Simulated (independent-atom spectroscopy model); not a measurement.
# X-ray reflectivity of SiC / Rh / Ir / Si

Simulated: specular X-ray reflectivity by Parratt recursion with Névot-Croce roughness and Henke factors; no beam divergence or background; θ is the grazing angle of incidence, not 2θ. Photon energy 8047.8 eV; layers from the top.

| layer | density (g/cm³) | thickness (nm) | roughness of its top (nm) |
| --- | --- | --- | --- |
| SiC | 3.15 | 1.96 | 0.51 |
| Rh | 10.66 | 8.69 | 0.12 |
| Ir | 22.29 | 2.64 | 0.32 |
| Si | 2.33 | substrate | 0.15 |

```tsv
θ (°)	log₁₀ R
0.1	-0.01
0.15	-0.02
0.2	-0.03
0.25	-0.04
0.3	-0.05
0.35	-0.08
0.4	-0.13
0.45	-0.23
0.5	-0.53
0.55	-1.42
0.6	-1.37
0.65	-0.99
0.7	-0.97
0.75	-1.12
0.8	-1.40
0.85	-1.71
0.9	-1.84
0.95	-1.79
1	-1.75
1.05	-1.78
1.1	-1.87
1.15	-2.04
1.2	-2.27
1.25	-2.55
1.3	-2.77
1.35	-2.80
1.4	-2.72
1.45	-2.70
1.5	-2.78
1.55	-2.99
1.6	-3.43
1.65	-4.41
1.7	-4.09
1.75	-3.49
1.8	-3.30
1.85	-3.33
1.9	-3.56
1.95	-4.11
2	-4.58
2.05	-3.82
2.1	-3.45
2.15	-3.30
2.2	-3.30
2.25	-3.44
2.3	-3.71
2.35	-4.06
2.4	-4.05
2.45	-3.76
2.5	-3.56
2.55	-3.50
2.6	-3.54
2.65	-3.70
2.7	-3.98
2.75	-4.33
2.8	-4.41
2.85	-4.18
2.9	-4.00
2.95	-3.94
3	-4.01
3.05	-4.21
```

The reflectivity stays below one half from 0.5° on. Away from its ends the grid shows 7 minima deeper than 0.02 in log₁₀ R, and log₁₀ R is -4.2 at 3.05°.
